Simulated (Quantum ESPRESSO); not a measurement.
Field gradients of K(BH)3 from PBE PAW (JTH datasets; density from pw.x of a modified build of Quantum ESPRESSO, gradients reconstructed from it by a script). The input of pw.x:

```
&CONTROL
  calculation = 'scf'
  prefix = 'x'
  pseudo_dir = './pseudo'
  outdir = './out'
  tprnfor = .true.
/
&SYSTEM
  ibrav = 0
  nat = 14
  ntyp = 3
  ecutwfc = 60
  ecutrho = 240
  occupations = 'fixed'
  nbnd = 25
/
&ELECTRONS
  conv_thr = 1e-11
/
ATOMIC_SPECIES
K 39.098 K.GGA_PBE-JTH.UPF
B 10.810 B.GGA_PBE-JTH.UPF
H 1.008 H.GGA_PBE-JTH.UPF
CELL_PARAMETERS angstrom
    0.000000000000     4.449925000000     4.449925000000
    4.449925000000     0.000000000000     4.449925000000
    4.449925000000     4.449925000000     0.000000000000
ATOMIC_POSITIONS crystal
K      0.250000000000     0.250000000000     0.250000000000
K      0.750000000000     0.750000000000     0.750000000000
B      0.862560000000     0.137440000000     0.862560000000
B      0.137440000000     0.862560000000     0.137440000000
B      0.862560000000     0.137440000000     0.137440000000
B      0.137440000000     0.862560000000     0.862560000000
B      0.862560000000     0.862560000000     0.137440000000
B      0.137440000000     0.137440000000     0.862560000000
H      0.722365542228     0.722365542228     0.277634457772
H      0.277634457772     0.277634457772     0.722365542228
H      0.277634457772     0.722365542228     0.722365542228
H      0.722365542228     0.277634457772     0.277634457772
H      0.722365542228     0.277634457772     0.722365542228
H      0.277634457772     0.722365542228     0.277634457772
K_POINTS automatic
5 5 5 0 0 0
```
The cell was made here from a computed Materials Project entry: H9 and its equivalents moved by 0.04 Å along (0.00, 0.00, -1.00), space group kept. The parent is K(BH)3 in Fm-3m; whether this form has been observed was not checked. Stability against distortions was not tested.

Vzz is the sum of three terms, each taken along its main axis: the smooth valence density, the ions (nucleus and frozen core) with the augmentation charges of all other spheres, and the all-electron minus smooth density in the atom's own sphere. The split hangs on the datasets.  Cores are frozen. Against all-electron runs on small test molecules, this scheme's |Vzz| missed by +19 % on B, −3 to +1 % on H.

```csv
site,smooth valence density,ions and other spheres,own sphere,Vzz (a.u.)
"B (atoms 3, 4, 5, 6, 7, 8)",-0.330,0.304,(withheld),(withheld)
"H (atoms 9, 10, 11, 12, 13, 14)",-0.295,0.452,(withheld),(withheld)
```

What belongs in the gaps?


- B (atoms 3, 4, 5, 6, 7, 8), own sphere: -0.044
- B (atoms 3, 4, 5, 6, 7, 8), Vzz (a.u.): -0.070
- H (atoms 9, 10, 11, 12, 13, 14), own sphere: -0.001
- H (atoms 9, 10, 11, 12, 13, 14), Vzz (a.u.): 0.156
